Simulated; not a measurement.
Input:

LaMg$_{3}$:
```
CELL_PARAMETERS angstrom
      0.00000     3.75079     3.75079
      3.75079     0.00000     3.75079
      3.75079     3.75079     0.00000
ATOMIC_POSITIONS crystal
  La 0.00000 0.00000 0.00000
  Mg 0.50000 0.50000 0.50000
  Mg 0.25000 0.25000 0.25000
  Mg 0.75000 0.75000 0.75000
```

This is the r²SCAN-relaxed structure.

Q: All from the unnamed program at the r²SCAN level (PAW), unless another level is named. Estimate the density of states at the Fermi level.

A: 0.49 states/eV per atom (mean over ±0.08 eV).

Q: Give the formation energy from the elements (no fitted shifts).

A: -0.15 eV/atom.

Space group Fm-3m. The first step of the workflow began from a Materials Project structure, measured or hypothetical; the Crystallography Open Database files this formula in space group No. 225, but the cells were not matched. Whether it is the stable phase at ambient conditions was not checked. The cell was relaxed with r²SCAN under the symmetry of its start; its stability against distortions is not shown here. The references are the lowest solids computed at this level, not always the standard phases. Spin–orbit coupling is left out wherever it is not named.

Potentials: the later of the program's two PAW sets.
